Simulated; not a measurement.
Ba (nearly bcc (W type), Cmcm) at seven volumes, DFT-PBEsol with PAW potentials, shape and atoms relaxed at each. One row is withheld.

| V (Å³/atom) | P (GPa) |
|---|---|
| 52.952 | 0.99 |
| 54.697 | 0.62 |
| 56.443 | 0.29 |
| 58.189 | 0.00 |
| 59.934 | -0.26 |
| 61.680 | -0.50 |
| 63.426 | ? |

### Question
Fit the shown pressures and predict the withheld one.

### Answer
Third-order Birch–Murnaghan: P = (3/2)B₀(x^(7/2) − x^(5/2))[1 + (3/4)(B′ − 4)(x − 1)] with x = (V₀/V)^(2/3). Least squares on the six rows gives V₀ = 58.180 Å³/atom, B₀ = 9.248 GPa, B′ = 2.78. At V = 63.426, x = 0.9441 and P = -0.71 GPa. The run itself gave -0.71 GPa.

The cell lies within 0.08 Å of space group Im-3m (bcc (W type)), so the lower symmetry may be a remainder of the relaxation. The cell was relaxed with PBEsol under the symmetry of its start. Scalar-relativistic: spin–orbit coupling is off unless named, which matters more the heavier the elements.

Potentials: the earlier of the program's two PAW sets. The files were generated under PBE; for other functionals the program regenerates the frozen cores, and for LDA and PBEsol the local potential too.
